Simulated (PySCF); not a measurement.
BrClS2W (SMILES [S]=[W](=[S])([Cl])[Br]): values from several kinds of calculation

```
quantity                        value                   level  conditions
--------------------------  ---------  ----------------------  ----------
dipole moment                  0.89 D    PBE/def2-TZVP, PySCF         [1]
dipole moment                  0.77 D  ωB97X/def2-TZVP, PySCF         [1]
highest occupied level       -6.54 eV    PBE/def2-TZVP, PySCF         [1]
highest occupied level       -9.81 eV  ωB97X/def2-TZVP, PySCF         [1]
mean static polarisability  115 bohr³    PBE/def2-TZVP, PySCF         [1]
mean static polarisability  112 bohr³  ωB97X/def2-TZVP, PySCF         [1]
orbital gap                   2.30 eV    PBE/def2-TZVP, PySCF         [1]
orbital gap                   8.09 eV  ωB97X/def2-TZVP, PySCF         [1]
```

[1] gas phase, geometry PBE0-D3(BJ)/def2-SVP.

Read each number with its level of theory.
